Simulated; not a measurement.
Scan of one atom of the cell for CsSnBr3 (cubic perovskite)

CsSnBr3 (cubic perovskite)

```
CELL_PARAMETERS angstrom
      5.76446     0.00000     0.00000
      0.00000     5.76446     0.00000
      0.00000     0.00000     5.76446
ATOMIC_POSITIONS crystal
  Cs 0.00000 0.00000 0.00000
  Sn 0.50000 0.50000 0.50000
  Br 0.00000 0.50000 0.50000
  Br 0.50000 0.50000 0.00000
  Br 0.50000 0.00000 0.50000
```

Scan: atom 5 (Br, nearest neighbour Sn at 2.882 Å; its periodic images, 5.8 Å or more away, move with it) is displaced towards the nearest neighbour, direction (0.000, 1.000, 0.000) in Cartesian axes, by s. The other atoms stay.

All values below come from PBEsol (plane waves to 420 eV, PAW, scalar-relativistic). k mesh 5×5×5 (Γ-centred), Fermi-Dirac smearing 0.05 eV. The energy includes the smearing's −TS. Compression counts positive. F∥ is the force on the atom along that direction. On this mesh the relaxed cell isn't quite at rest: it carries a pressure of -0.1 GPa (compression positive) at the zero of the scan. CsSnBr3 was placed on the cubic-perovskite prototype; in this space group it isn't among the measured cells at hand, so whether it has been observed is unchecked. CsSnBr3 was relaxed with its symmetry unable to fall. The PAW data are the program's earlier set. The zero of ΔE is the undisplaced structure.

```tsv
s (Å)	ΔE (meV/cell)	P (GPa)	F∥ (eV/Å)
-0.580	756	3.18	4.502
-0.464	359	1.82	2.489
-0.348	149	0.90	1.250
-0.232	49	0.30	0.542
-0.116	10	-0.03	0.181
0.000	0	-0.13	0.000
0.116	10	-0.03	-0.181
0.232	49	0.30	-0.542
0.348	149	0.90	-1.250
0.464	359	1.82	-2.489
0.580	756	3.18	-4.502
```

Key numbers:

| Quantity | Result |
|---|---|
| Energy at s = 0.580 Å | 756 meV/cell |
| Force along the line at s = -0.580 Å | 4.50 eV/Å |
| Symmetry of the curve | even: the same for both signs |
| Shape of the curve | a single well with its minimum at or next to zero displacement |

(A displaced cell: forces are minus the slopes of the energy, force constants its curvatures, and phonons follow from these.)
